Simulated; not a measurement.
A run. Input:

Input:
```yaml
crystal:
  lattice:
    - [0.0, 2.5238776402, 2.5238776402]
    - [2.5238776402, 0.0, 2.5238776402]
    - [2.5238776402, 2.5238776402, 0.0]
  atoms:
    - { symbol: Pt, position: [0.0, 0.0, 0.0] }
    - { symbol: S, position: [0.5, 0.5, 0.5] }
kpoints:
  mp_grid: { grid: [14, 14, 14] }
basis: { xc_grid: 2 }
hamiltonian:
  xc: pbe
  pseudopotentials: { paw: { folder: ./paw }, kind: paw }
scf:
  occupations: { method: gaussian, width: 0.05 }
relax:
  f_tol: 0.01
  max_steps: 60
  cell: { stress_tol: 0.015 }
output: { eigenvalues: true }
```

Output (shortened):

```
Pseudopotential: Pt, paw, valence charge 18
Pseudopotential: S, paw, valence charge 6
Functional definition: PBE
Crystal: 2 atoms, lattice volume = 32.154 Å³
Basis set: ecut = 420 eV, 609 PW (Γ), exchange–correlation on 48×48×48 points (8 copies of the dense FFT grid, shifted against one another)
Bands: 16, of which v1, the nominal top of the filled ones, is band 12 counted from 1 (11 counted from 0)
Symmetry: 48 space group operations
Space group: Fm-3m (ITA 225), of the structure as read, at distance tolerance 3.2e-5 Å
k-points: 104 of 2744
SCF iter   1: F=—  HF=-13426.802597 eV  |F-HF|=—  |Δ(HF+E_count)|=         —  Δρ=5.31e-2  dr2=5.89e-1  ethr=3.10e-3  ⟨swp⟩=6.0  Hψ=9519  notcnv=0
preconditioner: auto → Kerker (q_TF=auto, 2.598 Å⁻¹)
SCF iter   2: F=—  HF=-13426.687641 eV  |F-HF|=—  |Δ(HF+E_count)|=   1.15e-1  Δρ=2.34e-2  dr2=5.99e-2  ethr=2.45e-3  ⟨swp⟩=2.0  Hψ=2855  notcnv=0  defer=22
SCF iter   3: F=—  HF=-13426.684011 eV  |F-HF|=—  |Δ(HF+E_count)|=   3.63e-3  Δρ=7.79e-3  dr2=6.11e-3  ethr=2.50e-4  ⟨swp⟩=2.9  Hψ=2731  notcnv=0  defer=22
SCF iter   4: F=—  HF=-13426.684663 eV  |F-HF|=—  |Δ(HF+E_count)|=   6.51e-4  Δρ=7.05e-4  dr2=1.39e-4  ethr=2.55e-5  ⟨swp⟩=2.5  Hψ=2475  notcnv=0  defer=22
SCF iter   5: F=—  HF=-13426.684710 eV  |F-HF|=—  |Δ(HF+E_count)|=   4.68e-5  Δρ=2.22e-4  dr2=1.84e-5  ethr=5.78e-7  ⟨swp⟩=2.2  Hψ=2591  notcnv=0  defer=22
SCF iter   6: F=—  HF=-13426.684712 eV  |F-HF|=—  |Δ(HF+E_count)|=   2.42e-6  Δρ=5.91e-5  dr2=1.44e-6  ethr=7.66e-8  ⟨swp⟩=2.7  Hψ=2661  notcnv=0  defer=22
SCF iter   7: F=-13426.684713 eV  HF=-13426.684713 eV  |F-HF|=7.45e-9  |Δ(HF+E_count)|=   6.90e-7  Δρ=6.77e-6  dr2=1.25e-8  ethr=4.17e-10  ⟨swp⟩=5.0  Hψ=7742  notcnv=0
the search or the solves at the SCF's close seem to have found levels that the self-consistency loop had missed (the run counts 1) …
SCF 1 converged in 7 iterations: F = -13426.684713 eV  dr2 = 1.25e-8
relax step   1: F+E_penalty+E_count = -13426.68471268 eV  Δ(F+E_penalty+E_count) = +0.000e0 eV  max|allowed force component| = 0.0 eV/Å  Δτ_max = 0.0000 Å  P = +0.219 GPa  Ω = 32.154 Å³  (7 SCF iters, dr2 threshold 1.00e-7 eV, accepted)
Crystal: 2 atoms, lattice volume = 32.209 Å³
iter 1 solved again at ethr=3.05e-8 eV; its pass at ethr=3.10e-3 eV (dr2=7.32e-6 eV) is discarded
SCF iter   1: F=—  HF=-13426.684733 eV  |F-HF|=—  |Δ(HF+E_count)|=         —  Δρ=1.48e-4  dr2=1.00e-5  ethr=3.05e-8  ⟨swp⟩=2.2  Hψ=10205  notcnv=0
preconditioner: auto → Kerker (q_TF=auto, 2.598 Å⁻¹)
SCF iter   2: F=—  HF=-13426.684725 eV  |F-HF|=—  |Δ(HF+E_count)|=   8.55e-6  Δρ=5.49e-5  dr2=6.77e-7  ethr=3.05e-8  ⟨swp⟩=2.3  Hψ=2249  notcnv=0
SCF iter   3: F=-13426.684725 eV  HF=-13426.684725 eV  |F-HF|=1.33e-8  |Δ(HF+E_count)|=   2.11e-8  Δρ=2.48e-5  dr2=1.13e-7  ethr=5.02e-10  ⟨swp⟩=5.3  Hψ=6566  notcnv=0
SCF 2 converged in 3 iterations: F = -13426.684725 eV  dr2 = 1.13e-7
relax step   2: F+E_penalty+E_count = -13426.68472485 eV  Δ(F+E_penalty+E_count) = -1.217e-5 eV  max|allowed force component| = 0.0 eV/Å  Δτ_max = 0.0000 Å  P = -0.036 GPa  Ω = 32.209 Å³  energy of the carried Pulay correction = -1.923e-5 eV  (3 SCF iters, …
Crystal: 2 atoms, lattice volume = 32.201 Å³
iter 1 solved again at ethr=4.92e-10 eV; its pass at ethr=3.10e-3 eV (dr2=1.18e-7 eV) is discarded
SCF iter   1: F=—  HF=-13426.684735 eV  |F-HF|=—  |Δ(HF+E_count)|=         —  Δρ=2.46e-5  dr2=1.95e-7  ethr=4.92e-10  ⟨swp⟩=2.3  Hψ=10237  notcnv=0
preconditioner: auto → Kerker (q_TF=auto, 2.598 Å⁻¹)
SCF iter   2: F=—  HF=-13426.684728 eV  |F-HF|=—  |Δ(HF+E_count)|=   6.57e-6  Δρ=8.55e-6  dr2=1.67e-8  ethr=4.92e-10  ⟨swp⟩=2.6  Hψ=2583  notcnv=0
SCF iter   3: F=—  HF=-13426.684728 eV  |F-HF|=—  |Δ(HF+E_count)|=   2.41e-9  Δρ=4.11e-6  dr2=4.41e-9  ethr=1.32e-11  ⟨swp⟩=5.0  Hψ=6005  notcnv=0
SCF iter   4: F=-13426.684728 eV  HF=-13426.684728 eV  |F-HF|=7.82e-11  |Δ(HF+E_count)|=   2.24e-9  Δρ=7.28e-7  dr2=1.11e-10  ethr=1.32e-11  ⟨swp⟩=4.2  Hψ=5440  notcnv=0
SCF 3 converged in 4 iterations: F = -13426.684728 eV  dr2 = 1.11e-10
relax step   3: F+E_penalty+E_count = -13426.68472841 eV  Δ(F+E_penalty+E_count) = -3.557e-6 eV  max|allowed force component| = 0.0 eV/Å  Δτ_max = 0.0000 Å  P =  0.000 GPa  Ω = 32.201 Å³  energy of the carried Pulay correction = -1.654e-5 eV  (4 SCF iters, …
Crystal: 2 atoms, lattice volume = 32.201 Å³
iter 1 solved again at ethr=5.02e-7 eV; its pass at ethr=3.10e-3 eV (dr2=1.20e-4 eV) is discarded
SCF iter   1: F=—  HF=-13426.684749 eV  |F-HF|=—  |Δ(HF+E_count)|=         —  Δρ=4.08e-6  dr2=3.46e-9  ethr=5.02e-7  ⟨swp⟩=3.1  Hψ=14001  notcnv=0
preconditioner: auto → Kerker (q_TF=auto, 2.598 Å⁻¹)
SCF iter   2: F=—  HF=-13426.684743 eV  |F-HF|=—  |Δ(HF+E_count)|=   5.95e-6  Δρ=2.48e-6  dr2=2.26e-9  ethr=1.44e-11  ⟨swp⟩=3.9  Hψ=4196  notcnv=0
SCF iter   3: F=—  HF=-13426.684743 eV  |F-HF|=—  |Δ(HF+E_count)|=  3.29e-10  Δρ=1.55e-6  dr2=6.74e-10  ethr=9.44e-12  ⟨swp⟩=1.0  Hψ=1664  notcnv=0
SCF iter   4: F=—  HF=-13426.684743 eV  |F-HF|=—  |Δ(HF+E_count)|=  2.91e-11  Δρ=7.41e-7  dr2=1.97e-10  ethr=2.81e-12  ⟨swp⟩=2.4  Hψ=2780  notcnv=0
SCF iter   5: F=—  HF=-13426.684743 eV  |F-HF|=—  |Δ(HF+E_count)|=  2.73e-11  Δρ=3.04e-7  dr2=3.61e-11  ethr=1.00e-12  ⟨swp⟩=1.1  Hψ=1696  notcnv=0
SCF iter   6: F=—  HF=-13426.684743 eV  |F-HF|=—  |Δ(HF+E_count)|=  7.28e-12  Δρ=1.57e-7  dr2=9.85e-12  ethr=1.00e-12  ⟨swp⟩=1.0  Hψ=1664  notcnv=0
SCF iter   7: F=-13426.684743 eV  HF=-13426.684743 eV  |F-HF|=1.82e-12  |Δ(HF+E_count)|=  1.82e-12  Δρ=4.65e-8  dr2=8.56e-13  ethr=1.00e-12  ⟨swp⟩=5.0  Hψ=7193  notcnv=0
SCF 4 converged in 7 iterations: F = -13426.684743 eV  dr2 = 8.56e-13
relax step   4: F+E_penalty+E_count = -13426.68474260 eV  Δ(F+E_penalty+E_count) = -1.419e-5 eV  max|allowed force component| = 0.0 eV/Å  Δτ_max = 0.0000 Å  P =  0.000 GPa  Ω = 32.201 Å³  stress off target by 2.93e-4 GPa  SCF on the basis re-selected at this …
basis re-selected at this cell: Δ(F+E_penalty+E_count) = -1.419e-5 eV, ΔP =  0.000 GPa vs the last step
the relaxation is at rest under the 48 symmetry operations that the run kept from its start: a minimum is not shown …
SCF converged after 7 iterations
Free energy (F): -13426.684743 eV
Harris-Foulkes:  -13426.684743 eV  (|F-HF|=1.82e-12)
Internal energy: -13426.683165 eV  (E = F + TS)
E sigma→0 (E₀):  -13426.683954 eV
Entropy (-TS):   -0.001577 eV (-0.789 meV/atom)
Fermi energy:    15.531173 eV
--- Per-component energies (eV) ---
  E_band       = -218.470027
  E_kinetic    = 704.516663
  E_local      = -2055.174141  (includes V_loc(G=0)·N_el)
  E_nonlocal   = 238.911796
  E_hartree    = 787.603481
  E_xc         = -321.054598
  E_vxc        = -353.947479  (∫ρ·V_xc dr)
  E_paw        = -10092.819473  (= ΣΔE_a)
  E_vpaw       = -327.984867  (= ΣTr[D̂ρ^β])
  E_aug_tail   = 0.001081  (compensation charges beyond the density's cutoff)
  E_ewald      = -2688.667975
  E_smearing   = -0.001577  (= −TS)
  E_closure    =  0.000000  (closes the sum)
  Σ components = -13426.684743   (vs F -13426.684743, Δ=0.00e0)
  [band-id]    e_kinetic+e_local+e_nonlocal+2·e_hartree+e_vxc+e_vpaw+e_augmentation_tail = -218.469984   (vs E_band -218.470027, Δ=4.36e-5)
--- Forces (eV/Å), atoms counted from 1 ---
  atom   1  Pt     0.00000000     0.00000000     0.00000000
  atom   2  S      0.00000000     0.00000000     0.00000000
  max |Σ_I F_I| component: 0.0 eV/Å
--- Stress (GPa, compression-positive) ---
       -0.000293       0.000000       0.000000
        0.000000      -0.000293       0.000000
        0.000000       0.000000      -0.000293
  P = ⅓ Tr σ = -0.0003 GPa (-0.003 kbar)
--- Band table (eV; the first three rows and the last of 104) ---
  k-point 0: bands = ["-82.7815", "-36.9614", "-36.9614", "-36.9614", "-0.0587", "12.0194", "12.0194", "12.0194", "12.0407", "12.0407", "13.3971", "13.3971", "13.3971", "17.3922", "26.1179", "26.9532"]
  k-point 1: bands = ["-82.7814", "-36.9626", "-36.9616", "-36.9616", "0.0095", "11.6677", "11.6677", "11.7613", "12.0756", "12.0756", "13.2657", "13.8476", "13.8476", "17.8210", "25.6103", "26.7969"]
  k-point 2: bands = ["-82.7814", "-36.9661", "-36.9621", "-36.9621", "0.2091", "11.0044", "11.0605", "11.0605", "12.2296", "12.2296", "13.1624", "14.6898", "14.6898", "18.7780", "24.5832", "26.2055"]
  k-point 103: bands = ["-82.7807", "-36.9789", "-36.9760", "-36.9712", "1.7071", "9.3491", "9.5940", "9.8368", "13.3312", "13.6425", "13.7191", "13.7989", "14.2413", "20.2575", "23.8778", "24.2082"]
--- Relaxed structure (3 steps of the walk, 3 accepted, 1 SCFs on fresh bases) ---
  F+E_penalty+E_count = -13426.68474260 eV   max|allowed force component| = 0.0 eV/Å   (the final SCF, on the basis selected at the relaxed cell)
  cell:  # Å, volume = 32.2012 Å³
    - [0.0, 2.5251129746612313, 2.5251129746612313]
    - [2.5251129746612313, 0.0, 2.5251129746612313]
    - [2.5251129746612313, 2.5251129746612313, 0.0]
  atoms:
    - { symbol: Pt, position: [0.0, 0.0, 0.0] }
    - { symbol: S, position: [0.5, 0.5, 0.5] }
```

Cost: very roughly 22 core-seconds on shared cores.

The start of the workflow was typed in or built on a structure type; neither database checked (COD, Materials Project) lists it. COD files the formula under space group No. 131, so this cell is another polymorph or a model. Whether it is the stable phase at ambient conditions was not checked. Symmetry was held in the PBE relaxation; whether a distortion lowers the energy is not shown. No spin polarisation was allowed. Spin–orbit coupling is left out wherever it is not named.

Potentials: the earlier of the program's two PAW sets.

The program is a plane-wave DFT code.
